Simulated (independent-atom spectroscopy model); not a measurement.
Calculated: angle-resolved photoelectron peak ratio of a uniform film on a substrate, with effective attenuation lengths from TPP-2M inelastic mean free paths (nominal band gaps) corrected for elastic scattering by the single-scattering albedo, Dirac-Hartree-Slater cross sections, magic-angle geometry in the dipole approximation. Angles are from the surface normal. Film Fe (7.28 g/cm³) on InP (4.81 g/cm³), photon energy 5414.7 eV, peaks Fe 2s (film) and In 2p3/2 (substrate).

Attenuation lengths: 5.13 nm for the film peak in the film, 2.11 nm for the substrate peak in the film and 2.98 nm in the substrate.

Q: The model is R = R∞·[1 − exp(−d/(L_f cos θ))]/exp(−d/(L_s cos θ)), with L_f and L_s the lengths of the film and substrate peaks in the film, and R∞ = 0.5865 the ratio of the two bulk signals. How thick is the film?

```tsv
emission angle (°)	film/substrate ratio
0	0.335
10	0.343
20	0.371
30	0.425
40	0.527
45	0.610
50	0.732
55	0.920
```

A: d = 1.6 nm. At normal emission 1 − exp(−d/L_f) = 0.268 and exp(−d/L_s) = 0.469, which gives R ≈ 0.335.
